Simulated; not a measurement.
LaNbO4:
```xyz
12
Lattice="-2.6850 2.6850 5.7492 2.6850 -2.6850 5.7492 2.6850 2.6850 -5.7492" Properties=species:S:1:pos:R:3 pbc="T T T"
La     0.0000     0.0000     0.0000
La     0.0000     2.6850     2.8746
Nb     0.0000     0.0000     5.7492
Nb     2.6850     0.0000     2.8746
O      0.8812     1.3056     4.7479
O      1.3794     0.8812     1.8733
O      1.8037     1.3794    -1.0014
O      1.3056     1.8037     7.6225
O      1.8037    -1.3056     3.8760
O      1.3056    -0.8812     6.7506
O      0.8812     3.9906    -1.8733
O      1.3794     3.5662     1.0014
```

Relaxed with PBEsol. Special points in fractions of this cell's reciprocal vectors: Γ (0.000, 0.000, 0.000); X (0.000, 0.000, 0.500); P (0.250, 0.250, 0.250); N (0.000, 0.500, 0.000); M (0.500, 0.500, -0.500); S (0.305, 0.695, -0.305); S0 (-0.305, 0.305, 0.305); R (-0.109, 0.109, 0.500); G (0.500, 0.500, -0.109).

Task: List the band energies nearest the valence-band maximum at these points for PBEsol with spin–orbit coupling in a plane-wave PAW code.

Result: In eV from the valence-band maximum; about four levels below and three above (degenerate sets whole), none deeper than 8.9 eV; points with the same levels are listed once.

```tsv
k	below	above
Γ	-0.07 -0.07 -0.05 -0.05	4.45 4.45 4.52 4.52
X	-0.34 -0.34 -0.34 -0.34	4.17 4.17 4.17 4.17
P	-0.39 -0.39 -0.35 -0.35	4.17 4.17 4.18 4.18
N	-0.25 -0.25 -0.10 -0.10	4.47 4.47 4.49 4.49
M	-0.02 -0.02 -0.02 -0.02	4.23 4.23 4.23 4.23
S	-0.20 -0.20 0.00 0.00	4.41 4.41 4.50 4.50
R	-0.30 -0.30 -0.26 -0.26	4.17 4.17 4.31 4.31
```

Space group I4_1/a. The first step of the workflow began from a Materials Project structure, measured or hypothetical; the Crystallography Open Database files this formula in space group No. 88, but the cells were not matched. Whether it is the stable phase at ambient conditions was not checked. The PBEsol relaxation kept the symmetry of its start. At this level the phase is mechanically unstable. No spin polarisation was allowed.

Potentials: the later of the program's two PAW sets.
